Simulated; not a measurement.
Input:

P₃N₅:
Space group C2/c (No. 15); a = 8.1322 Å, b = 5.8626 Å, c = 9.1828 Å, α = γ = 90.00°, β = 115.73°

```csv
atom,site,symmetry,x,y,z
P,4e,2,0.0000,0.5174,0.2500
P,8f,1,0.1340,0.2041,0.5551
N,8f,1,0.1448,0.3553,0.4001
N,8f,1,0.3685,0.1388,0.3086
N,4a,-1,0.0000,0.0000,0.0000
```
(The calculation used a cell of 16 atoms; values per cell refer to that cell.)

This is the r²SCAN-relaxed structure.

All from r²SCAN in a plane-wave PAW code, unless another level is named. Predict the Bader charges.

P +3.68 to +3.72, N -2.23 to -2.21 e.

The first step of the workflow began from a Materials Project structure, measured or hypothetical; the Crystallography Open Database copy checked does not list it. Whether it is the stable phase at ambient conditions was not checked. The r²SCAN relaxation kept the symmetry of its start; its stability against distortions is not shown here.

Potentials: the later of the program's two PAW sets.
